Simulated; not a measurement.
Input and command of a calculation (plane waves; scalar-relativistic PAW potentials unless the input names others):

```yaml
crystal:
  lattice:
    - [1.6108613666, -2.3058669654, 0.0]
    - [1.6108613666, 2.3058669654, 0.0]
    - [0.0, 0.0, 4.5172157207]
  atoms:
    - { symbol: Ta, position: [0.0, 0.0, 0.0] }
    - { symbol: W, position: [0.5, 0.5, 0.5] }
basis:
  ecutwfc: 500
kpoints:
  mp_grid: { grid: [20, 20, 12] }
hamiltonian:
  xc: r2scan
scf:
  occupations: { method: gaussian, width: 0.1 }
  convergence: { dr2_threshold: 1.0e-16 }
  max_iter: 50
output:
  forces: true
  eigenvalues: true
  stress: true
```

```bash
dft run input.yaml --threads 1 --pin off --max-ram 2560MiB --backend cpu --events-out ev --progress --plain --runs-dir out
```

Abridged log:
```
Basis set: ecut = 500 eV, 861 PW (Γ), exchange–correlation on 96×96×144 points (64 copies of the dense FFT grid, shifted against one another)
Bands: 18, of which v1, the nominal top of the filled ones, is band 14 counted from 1 (13 counted from 0)
Symmetry: 8 space group operations
k-points: 777 of 4800
SCF iter   1: F=—  HF=-20341.715369 eV  |F-HF|=—  |Δ(HF+E_count)|=         —  Δρ=7.59e-3  dr2=1.81e-2  dr2_τ=6.43e-2  ethr=1.77e-3  ⟨swp⟩=5.3  Hψ=66630  notcnv=0
SCF iter   2: F=—  HF=-20341.745479 eV  |F-HF|=—  |Δ(HF+E_count)|=   3.01e-2  Δρ=4.32e-3  dr2=3.41e-3  dr2_τ=5.58e-4  ethr=6.69e-5  ⟨swp⟩=2.3  Hψ=24426  notcnv=0
SCF iter   3: F=—  HF=-20341.746784 eV  |F-HF|=—  |Δ(HF+E_count)|=   1.30e-3  Δρ=2.11e-3  dr2=4.87e-3  dr2_τ=3.24e-4  ethr=1.26e-5  ⟨swp⟩=2.1  Hψ=18500  notcnv=0
SCF iter   4: F=—  HF=-20341.746178 eV  |F-HF|=—  |Δ(HF+E_count)|=   6.05e-4  Δρ=6.40e-4  dr2=4.21e-4  dr2_τ=2.35e-5  ethr=1.26e-5  ⟨swp⟩=2.0  Hψ=17701  notcnv=0
SCF iter   5: F=—  HF=-20341.746135 eV  |F-HF|=—  |Δ(HF+E_count)|=   4.31e-5  Δρ=1.49e-4  dr2=1.16e-5  dr2_τ=3.41e-7  ethr=1.56e-6  ⟨swp⟩=1.5  Hψ=14503  notcnv=0
SCF iter   6: F=—  HF=-20341.746137 eV  |F-HF|=—  |Δ(HF+E_count)|=   1.53e-6  Δρ=3.48e-5  dr2=8.38e-7  dr2_τ=6.06e-8  ethr=4.29e-8  ⟨swp⟩=2.2  Hψ=18490  notcnv=0
SCF iter   7: F=—  HF=-20341.746137 eV  |F-HF|=—  |Δ(HF+E_count)|=   2.52e-7  Δρ=4.34e-6  dr2=2.85e-9  dr2_τ=8.79e-10  ethr=3.11e-9  ⟨swp⟩=2.1  Hψ=17391  notcnv=0
SCF iter   8: F=—  HF=-20341.746137 eV  |F-HF|=—  |Δ(HF+E_count)|=   2.80e-9  Δρ=1.55e-6  dr2=7.55e-10  dr2_τ=6.76e-11  ethr=1.06e-11  ⟨swp⟩=2.6  Hψ=24648  notcnv=0
SCF iter   9: F=—  HF=-20341.746137 eV  |F-HF|=—  |Δ(HF+E_count)|=  1.96e-10  Δρ=2.48e-7  dr2=1.56e-11  dr2_τ=2.08e-12  ethr=2.79e-12  ⟨swp⟩=2.4  Hψ=18749  notcnv=0
SCF iter  10: F=—  HF=-20341.746137 eV  |F-HF|=—  |Δ(HF+E_count)|=  7.28e-12  Δρ=2.50e-8  dr2=3.16e-13  dr2_τ=2.78e-14  ethr=5.78e-14 (applied; sched 1.00e-12)  ⟨swp⟩=2.6  Hψ=22135  notcnv=0  defer=216
SCF iter  11: F=—  HF=-20341.746137 eV  |F-HF|=—  |Δ(HF+E_count)|=  1.82e-11  Δρ=4.66e-9  dr2=5.94e-15  dr2_τ=1.18e-15  ethr=1.17e-15 (applied; sched 1.00e-12)  ⟨swp⟩=2.1  Hψ=18955  notcnv=0  defer=216
SCF iter  12: F=—  HF=-20341.746137 eV  |F-HF|=—  |Δ(HF+E_count)|=  1.09e-11  Δρ=1.23e-9  dr2=1.44e-16  dr2_τ=4.42e-17  ethr=2.20e-17 (applied; sched 1.00e-12)  ⟨swp⟩=2.0  Hψ=23138  notcnv=0  defer=216
SCF iter  13: F=-20341.746137 eV  HF=-20341.746137 eV  |F-HF|=7.28e-12  |Δ(HF+E_count)|=  7.28e-12  Δρ=2.45e-10  dr2=9.43e-18  dr2_τ=9.93e-19  ethr=1.00e-12  ⟨swp⟩=3.0  Hψ=30199  notcnv=0
the search or the solves at the SCF's close seem to have found levels that the self-consistency loop had missed (the run counts 1). By its estimate they hold under 1e-12 electrons; where the run keeps them, the occupations were computed again with them
SCF 1 converged in 13 iterations: F = -20341.746137 eV  dr2 = 9.43e-18
SCF converged after 13 iterations
Free energy (F): -20341.746137 eV
Harris-Foulkes:  -20341.746137 eV  (|F-HF|=7.28e-12)
Internal energy: -20341.739052 eV  (E = F + TS)
E sigma→0 (E₀):  -20341.742594 eV
Entropy (-TS):   -0.007085 eV (-3.543 meV/atom)
Fermi energy:    20.206617 eV
--- Forces (eV/Å), atoms counted from 1 ---
  atom   1  Ta     0.00000000     0.00000000     0.00000000
  atom   2  W      0.00000000     0.00000000     0.00000000
--- Stress (GPa, compression-positive) ---
       -0.003871       0.000000       0.000000
        0.000000       0.030485       0.000000
        0.000000       0.000000      -0.011660
  P = ⅓ Tr σ = 0.0050 GPa (0.050 kbar)
```

One setting here is needlessly strict: a threshold far tighter than needed (scf.convergence.dr2_threshold: not typed → 1e-16). It leaves the result as it was and can only cost iterations: the run converged in 13 SCF iterations with an energy at zero smearing within 0.01 meV/atom of the reference's, pressure 0.00 GPa, largest force 0.000 eV/Å, no gap on the mesh. A reference run on usual settings, whose relaxation ended at this geometry, converged, and the end of its own relaxation has pressure 0.00 GPa, largest force 0.000 eV/Å, no gap on the mesh.

Time: 61 s on 1 thread of Arm Neoverse V2, on a shared host, peak memory 0.77 GiB.